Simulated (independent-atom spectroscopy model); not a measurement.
**Al₉Co₂: calculated X-ray and electron spectroscopy data**

Density 3.718 g/cm³ (from a DFT-relaxed cell); formula mass 361 g/mol; mass fractions Al 67.3 %, Co 32.7 %.

**Electron mean free paths.** Computed with TPP-2M (inelastic) and free-atom Dirac partial waves (elastic, transport); the effective attenuation length for overlayers is L = λ(1 − 0.738 ω) with albedo ω = λ/(λ + λ_tr). The TPP-2M gap parameter is set to 0, which shortens the paths if the solid is an insulator. Both formulas are extrapolated above 2 keV.

TPP-2M valence count per formula unit: 45; free-electron plasmon energy 19.6 eV.

```
energy (eV)  inelastic λ (nm)  elastic (nm)  transport (nm)  albedo  attenuation length (nm)
        100             0.516         0.282           0.689   0.428                    0.353
        200             0.708         0.397            1.26   0.360                    0.520
        500              1.28         0.692            3.67   0.258                     1.03
        969              2.08          1.07            9.07   0.187                     1.80
       1000              2.14          1.10            9.48   0.184                     1.85
       2000              3.69          1.80            26.7   0.121                     3.36
       2240              4.04          1.96            31.9   0.112                     3.70
       3000              5.12          2.44            50.4   0.092                     4.78
```

**Photoelectron survey.** Simulated survey. Each area is atoms × Dirac-Hartree-Slater cross section × dipole angular factor (unpolarised light) × TPP-2M mean free path, with flat transmission and tabulated elemental binding energies, so there are no chemical shifts. The TPP-2M gap parameter is set to 0, which shortens the paths if the solid is an insulator. Listed are full shells bound by more than 14 eV, with kinetic energy above 150 eV and area above 1 % of the strongest (a doublet is listed only if both partners pass the cuts on binding and kinetic energy, and then whole if its stronger partner passes 1 %); Auger lines and the 2s levels of N, O and F are left out, and shallow levels are bands in real solids.

Conditions: photon energy 1253.6 eV, 54.7° between source and analyser.

Peaks as binding energy (eV) (assignment, relative intensity): 58.9 (Co 3p3/2, 19.9), 59.9 (Co 3p1/2, 10.3), 72.6 (Al 2p, 42.7), 101.0 (Co 3s, 11.3), 117.8 (Al 2s, 49.8), 778.1 (Co 2p3/2, 100.0), 793.2 (Co 2p1/2, 50.4), 925.1 (Co 2s, 26.3).

**X-ray optical constants.** With n = 1 − δ + iβ, δ and β are computed by summing Henke factors over the formula unit; they are rough near edges. The attenuation length counts photoabsorption alone, and no critical angle is given where β exceeds 0.3 δ.

```csv
hν (eV),δ,β,attenuation length (μm),critical angle (°)
160,1.469e-02,1.719e-02,0.0359,–
277,7.768e-03,3.517e-03,0.101,–
461,2.920e-03,6.485e-04,0.330,4.38
676.8,1.282e-03,1.701e-04,0.857,2.90
980,6.530e-04,1.567e-04,0.643,2.07
2520,1.164e-04,1.678e-05,2.33,0.874
4510.8,3.641e-05,1.884e-06,11.6,0.489
6930.3,1.509e-05,3.616e-07,39.4,0.315
9251.7,8.566e-06,3.708e-07,28.8,0.237
```

The total electron density is 1.06 per Å³.

**Core-loss edges.** Simulated for a thin specimen: atoms × partial cross section (first Born approximation, Dirac-Hartree-Slater continuum), single scattering, no white lines or giant resonances. Listed are K, p, d and f edges from 35 to 3200 eV; where a pair is split by more than 0.35 of the window only the lower edge is given, and overlap of windows is ignored.

Conditions: 80 keV beam, collection semi-angle 20 mrad, window 200 eV.

```
edge (eV)  assignment  relative intensity  cross section (b)
       59     Co M2,3                 6.5              74100
       72     Al L2,3               100.0             253000
      778     Co L2,3                0.43               4920
     1559        Al K               0.096                243
```
